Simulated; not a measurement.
NiBi (NiAs type, P6_3/mmc) at seven volumes, DFT-LDA with PAW potentials, shape and atoms relaxed at each. One row is withheld.

```tsv
V (Å³/atom)	P (GPa)
16.656	?
17.205	8.29
17.754	3.80
18.303	0.00
18.852	-3.21
19.401	-5.91
19.950	-8.19
```

Fit the shown pressures and predict the withheld one.

P = (3/2)B₀(x^(7/2) − x^(5/2))[1 + (3/4)(B′ − 4)(x − 1)] with x = (V₀/V)^(2/3). Least squares on the six rows gives V₀ = 18.303 Å³/atom, B₀ = 116 GPa, B′ = 4.65. At V = 16.656, x = 1.0649 and P = 13.63 GPa. The run itself gave 13.63 GPa.

The first step of the workflow began from a Materials Project structure, measured or hypothetical; the Crystallography Open Database copy checked does not list it. Whether it is the stable phase at ambient conditions was not checked. The LDA relaxation kept the symmetry of its start; of distortions, only those at the zone centre were tested. The run is not spin-polarised. Spin–orbit coupling is left out wherever it is not named.

Potentials: the later of the program's two PAW sets.
